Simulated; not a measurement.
Crystals of one space group, with the same sites and like axis ratios (P6/mmm), relaxed and computed with an electronic-structure code at the PBE level (PAW).

| crystal | a (Å) | V (Å³/atom) | B₀ by P(V) fit (GPa) | ΔH_f (eV/atom) |
|---|---|---|---|---|
| TiGe | 5.502 | 19.05 | 102 | -0.29 |
| GeMo | 5.411 | 18.32 | 156 | 0.05 |
| SiW | 5.365 | 17.53 | 188 | 0.16 |
| TaGe | 5.615 | 20.02 | 140 | -0.04 |
| GeW | 5.423 | 18.51 | 169 | 0.27 |

Constructed cells (a structure type filled with these elements, in neither database checked): TiGe, P6/mmm (Ti on 3f, Ge on 1a, Ge on 2d); GeMo, P6/mmm (Mo on 3f, Ge on 1a, Ge on 2d); SiW, P6/mmm (W on 3f, Si on 1a, Si on 2d); TaGe, P6/mmm (Ta on 3f, Ge on 1a, Ge on 2d); GeW, P6/mmm (W on 3f, Ge on 1a, Ge on 2d). All cells were relaxed under the symmetry of their starts (and spin orders); stability against distortions was not tested throughout. Rows with no word on spin ran without spin polarisation. Spin–orbit coupling is left out wherever it is not named.

Potentials: the later of the program's two PAW sets.

Formation energies count from the lowest solids of the elements computed at the same level, not from gases.
